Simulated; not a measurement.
Volume and energy of Al intermetallics

At a bond pad, solder joint or contact a metal film reacts with Al. The energy released drives the reaction, and the change of volume leaves voids or stress.

The yardstick is AuAl2. A metal film 100 nm thick converts fully to the phase named, taking solid Al as needed.

Data:

Levels of theory: volume per atom: PBEsol, relaxed cell; metal volume, Al volume: PBEsol, the element in its room-temperature structure; ΔH_f: PBEsol, 0 K, against the elements in the same set-up, no fitted corrections.

Definitions used: product = film × (1 + y) × V/V(metal); Al consumed = film × y × V(Al)/V(metal); volume change = (1 + y)V/(V(metal) + yV(Al)) − 1; energy per metal atom = ΔH_f × (1 + y).

```tsv
crystal	Al atoms per metal atom	V (Å³/atom)	V of the metal (Å³/atom)	V of Al (Å³/atom)	ΔH_f (eV/atom)	product thickness (nm)	Al consumed (nm)	volume change (%)	energy per metal atom (eV)
TiAl (P4/mmm)	1.000	15.77	16.72	16.17	−0.403	189	96.7	−4.1	−0.81
ZrAl3 (I4/mmm, tI16)	3.000	17.05	22.46	16.17	−0.497	304	216	−3.9	−1.99
Ni3Al (Cu3Au type)	0.333	10.89	10.38	16.17	−0.443	140	51.9	−7.9	−0.59
AuAl2 (Fm-3m), reference	2.000	18.03	17.00	16.17	−0.450	318	190	9.6	−1.35
TiAl3 (I4/mmm)	3.000	15.57	16.72	16.17	−0.399	372	290	−4.5	−1.60
FeAl (CsCl type)	1.000	11.51	10.81	16.17	−0.346	213	150	−14.7	−0.69
NiAl (CsCl type)	1.000	11.73	10.38	16.17	−0.669	226	156	−11.6	−1.34
CoAl (CsCl type)	1.000	11.25	10.37	16.17	−0.616	217	156	−15.2	−1.23
ScAl3 (Cu3Au type)	3.000	16.87	23.63	16.17	−0.471	286	205	−6.5	−1.88
PtAl2 (Fm-3m)	2.000	17.08	15.04	16.17	−0.865	341	215	8.1	−2.60
RuAl (CsCl type)	1.000	13.18	13.32	16.17	−0.625	198	121	−10.6	−1.25
```

Runs started from generated or typed cells of the structure named: TiAl; Ni3Al; TiAl3; CoAl; ScAl3; RuAl. Not checked to be the ambient phase: ZrAl3 (I4/mmm, tI16). Magnetic states: Ni3Al ferromagnetic, as set for this run; FeAl ferromagnetic, the lowest of the collinear orders tried. Magnetic at some levels of our runs and not at others: CoAl. Run without spin polarisation: NiAl, CoAl. Spin–orbit coupling is left out unless named. No other phase of the formula is at hand at the same level beside ZrAl3 (I4/mmm, tI16). ΔH_f counts from the lowest computed solid of each element: Al (Fm-3m), Au (Fm-3m), Co (P6_3/mmc, ferromagnetic), Fe (Im-3m, ferromagnetic), Ni (Fm-3m, ferromagnetic), Pt (Fm-3m), Ru (P6_3/mmc), Sc (P6_3/mmc), Ti (P6/mmm), Zr (P6/mmm); for Ti and Zr this is the omega phase, which PBEsol puts below the usual hcp metal.

Worked example:

Worked for ZrAl3 (I4/mmm, tI16):

product thickness: 100 × (1 + 3.000) × 17.05/22.46 = 304 nm; Al consumed: 100 × 3.000 × 16.17/22.46 = 216 nm; volume change: 100 × ((1 + 3.000) × 17.05/(22.46 + 3.000 × 16.17) − 1) = −3.9 %; energy per metal atom: −0.497 × (1 + 3.000) = −1.99 eV.

For AuAl2, step by step:

1. product thickness: 100 × (1 + 2.000) × 18.03/17.00 = 318 nm
2. Al consumed: 100 × 2.000 × 16.17/17.00 = 190 nm
3. volume change: 100 × ((1 + 2.000) × 18.03/(17.00 + 2.000 × 16.17) − 1) = 9.6 %
4. energy per metal atom: −0.450 × (1 + 2.000) = −1.35 eV

Result:

By volume change (least shrinkage first): AuAl2 (9.6 ± 1.2) ≈ PtAl2 (8.1 ± 1.2), ZrAl3 (I4/mmm, tI16) (−3.9 ± 1.1) ≈ TiAl (−4.1 ± 1.1) ≈ TiAl3 (−4.5 ± 1.0), ScAl3 (−6.5 ± 1.0) ≈ Ni3Al (−7.9 ± 1.1), RuAl (−10.6 ± 1.0) ≈ NiAl (−11.6 ± 1.0), FeAl (−14.7 ± 0.97) ≈ CoAl (−15.2 ± 0.96). The ± follows from allowances picked for this note (volume per atom 1 %, metal volume 1 %, 0.3 % on the figure itself), carried to first order and added in quadrature; ≈ joins neighbours closer than their two ± added in quadrature. At the edge of that rule, so that a last digit could turn the call: ScAl3 and Ni3Al.

The usual expectation is that volume change rises with ΔH_f (strong heteroatomic bonds are short, so the most exothermic compounds tend to shrink most). These rows show no such trend (rank correlation −0.02 over 11 rows); without PtAl2 it is 0.24.

Caveats:

With Al in excess the reaction goes on to the richest stable phase, which need not be among the rows; which phase grows first, and how fast, is kinetic. Phases over 50 meV/atom above the lowest one at hand were not drawn (by r²SCAN where it compared them, else by the largest value; a layered or molecular lowest phase counts only with a dispersion term); other phases could lie lower still. Rows were sampled with a lean to familiar crystals, related or not, whatever their agreement with measurement; tables with many equal figures were not kept. Limits of the draw: ΔH_f under −0.02 eV/atom; for ΔH_f, runs without a dispersion term and no Mn. As a rule kept out of such tables: 4f compounds, cells found unstable in the tests at hand, cells close to a higher symmetry, and runs set to a pressure or over 12 % in volume from the crystal's fullest run.
